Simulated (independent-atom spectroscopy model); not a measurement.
## Ion backscattering of NdCu₂O₄

Material: NdCu₂O₄, density 6.873 g/cm³ (from a DFT-relaxed cell). Simulated ion backscattering from a thin film (Rutherford cross sections with L'Ecuyer screening, mean atomic weights, no energy loss or resonances); ideal resolution, and atoms about as light as the ion give no peak.

Input settings:

```yaml
task: "rbs"
elements: ["Nd", "Cu", "O"]
counts: [1, 2, 4]
density: 6.873   # g/cm^3
ion: "H"
ion_energy: 0.3   # MeV
scattering_angle: 120   # deg
```

Conditions: 0.3 MeV ¹H ions, scattering angle 120°.

```csv
energy (keV),assignment,relative intensity,kinematic factor,cross section (b/sr)
248.3,O,7.3,0.8277,1.63
286.1,Cu,47.9,0.9536,21.2
293.8,Nd,100.0,0.9793,88.6
```
